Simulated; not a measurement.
GaSe (beta-GaS type, space group P6_3/mmc)

```xyz
8
Lattice="3.7538 0.0000 0.0000 -1.8769 3.2509 0.0000 0.0000 0.0000 16.1171" Properties=species:S:1:pos:R:3 pbc="T T T"
Ga     0.0000     2.1672     2.8135
Ga     1.8769     1.0836    10.8721
Ga     1.8769     1.0836    13.3036
Ga     0.0000     2.1672     5.2450
Se     0.0000     2.1672     9.7139
Se     1.8769     1.0836     1.6554
Se     1.8769     1.0836     6.4032
Se     0.0000     2.1672    14.4617
```

The volume is varied about the relaxed value V₀ at fixed cell shape. The atoms relax within the cell's symmetry.

All values below come from r2SCAN+rVV10 (plane waves to 500 eV, PAW, scalar-relativistic). k mesh 11×11×3 (Γ-centred), Fermi-Dirac smearing 0.05 eV. The energy includes the smearing's −TS. Stress and pressure are positive under compression. With the shape held, the modulus is that of even scaling; a crystal free to change shape is softer. GaSe was relaxed with its symmetry unable to fall. ΔE is measured from the relaxed starting cell.

```json
[
 {"V (Å³/atom)": "22.126", "ΔE (meV/atom)": "35.4"},
 {"V (Å³/atom)": "22.741", "ΔE (meV/atom)": "18.8"},
 {"V (Å³/atom)": "23.355", "ΔE (meV/atom)": "7.9"},
 {"V (Å³/atom)": "23.970", "ΔE (meV/atom)": "1.9"},
 {"V (Å³/atom)": "24.584", "ΔE (meV/atom)": "0.0"},
 {"V (Å³/atom)": "25.199", "ΔE (meV/atom)": "1.7"},
 {"V (Å³/atom)": "25.814", "ΔE (meV/atom)": "6.5"},
 {"V (Å³/atom)": "26.428", "ΔE (meV/atom)": "13.8"},
 {"V (Å³/atom)": "27.043", "ΔE (meV/atom)": "withheld"}
]
```

Problem. Fit a third-order Birch-Murnaghan form (E₀, V₀, B₀, B₀′ free) to the given rows and predict ΔE at V = 27.043.

Solution. Least squares on the 8 given rows: ΔE = E₀ + (9V₀B₀/16)·y²·[2 + (B₀′ − 4)y], y = (V₀/V)^(2/3) − 1, with V₀ = 24.582 Å³/atom, B₀ = 37.09 GPa (160.2 GPa = 1 eV/Å³; the term in eV is multiplied by 1000), B₀′ = 5.25, E₀ = 0.02 meV/atom; root-mean-square residual 0.02 meV/atom. At 27.043 the fit gives 23.4 meV/atom; the calculation gives 23.5 meV/atom, so the extrapolation is off by -0.1 (-0.4 %). For the pressure the fit gives -2.76 GPa against the computed -2.79 GPa.

(Under strain, the slope of the energy per volume gives the stress and its curvature an elastic modulus.)
